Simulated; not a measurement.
NaLiCl₂ as one 4-atom ordering (R-3m) on the rocksalt lattice, relaxed with r2SCAN, was run under altered settings. All numbers are computed, without spin polarisation but where a row says otherwise.

```
CELL_PARAMETERS angstrom
1.89160 1.09211 6.24764
-1.89160 1.09211 6.24764
0.00000 -2.18423 6.24764
ATOMIC_POSITIONS crystal
Li 0.00000 0.00000 0.00000
Na 0.50000 0.50000 0.50000
Cl 0.25669 0.25669 0.25669
Cl 0.74331 0.74331 0.74331
```

The base run's other keys:
```yaml
kpoints:
  mp_grid: { grid: [6, 6, 6] }
hamiltonian:
  xc: pbe
scf:
  occupations: { method: fixed }
  n_extra_bands: 5
```

It takes 6 iterations with 1509 plane waves at 420 eV and 32 k points, and leaves a mean stress of +1.00 GPa. The gap over this mesh is 5.598 eV. It ran on 4 threads of Arm Neoverse N1, with other jobs on the host.

Outcomes, with energy and stress as changes against the base:
```tsv
setting	outcome	ΔF (meV/atom)	Δ mean stress (GPa)	gap on the mesh (eV)	iterations	wall time
scf.mixing.ndim: 30	converged	0.0	0.00	5.598	6	1.2 s
scf.occupations: methfessel_paxton 0.001	converged	0.0	0.00	5.598	5	1.2 s
basis.xc_grid: 1	converged	0.0	0.00	5.598	6	1.2 s
scf.occupations: cold 0.2	converged	0.0	0.00	5.598	6	1.2 s
accuracy: low	converged	0.0	0.00	5.598	6	1.2 s
scf.n_extra_bands: 0	converged	0.0	0.00	5.598	7	1.1 s
basis.ecutwfc: 600	converged	-0.2	0.00	5.599	6	2 s
scf.mixing.beta: 0.05	converged	0.0	0.00	5.598	10	1.5 s
hamiltonian.pseudopotentials: nc (cutoff then 1197 eV)	converged	–	-0.01	5.600	8	4.6 s
scf.mixing.beta: 1.0	converged	0.0	0.00	5.598	6	1.3 s
scf.occupations: methfessel_paxton 0.5	converged	0.0	0.00	5.598	6	1.2 s
hamiltonian.dispersion: d3bj	converged	-222	-1.92	5.598	6	1.2 s
basis.ecutwfc: 350	converged, warned	+1.2	0.00	5.598	6	0.95 s
magnetization.initial_magnetization: 0.5	refused	–	–	–	–	0.06 s
scf.max_iter: 1	not converged	–	–	–	1	0.67 s
```
A dash marks a value that wasn't obtained or can't be compared. Stress is positive in compression. The base took 1.2 s.

- hamiltonian.dispersion: d3bj. The free energy moves by -222 meV an atom, the mean stress by -1.92 GPa and the gap on the mesh by 0.000 eV (to 5.598). A pairwise correction adds to energy, forces and stress after the SCF and leaves the bands alone.
- basis.ecutwfc: 350. 1123 plane waves in place of 1509. The free energy moves by +1.2 meV an atom, the mean stress by 0.00 GPa and the gap on the mesh by 0.000 eV (to 5.598). The basis is too small: these are errors of the cutoff. Warned: cutoff below recommended.
- magnetization.initial_magnetization: 0.5. It is rejected at once. Error: inconsistent input (scf.occupations.method, magnetization): a σ = 0 step fill (method: fixed, or a smearing width below the step floor) with no hard lock on the total moment puts the same N_el/2 bands in each spin channel, which gives a total moment of zero, but the starting moments sum to +0.5000 μB […]
- scf.max_iter: 1. The calculation stopped without meeting its thresholds. It stopped after 1 iteration; the base needs 6. Nothing that it printed is a property of the solid. Error: did not converge after 1 iteration: dr2 = 4.02e-5 (threshold 1.00e-7), under the density mixer `msr1`, which `scf.mixing.algorithm: auto` chose by the deck's other keys (type `scf.mixing.algorithm: msr1` to keep it) […]

Within 1 meV an atom, 0.1 GPa and 0.005 eV of the base stay: scf.mixing.ndim: 30; scf.occupations: methfessel_paxton 0.001; basis.xc_grid: 1; scf.occupations: cold 0.2; accuracy: low; scf.n_extra_bands: 0; basis.ecutwfc: 600; scf.mixing.beta: 0.05; scf.mixing.beta: 1.0; scf.occupations: methfessel_paxton 0.5.
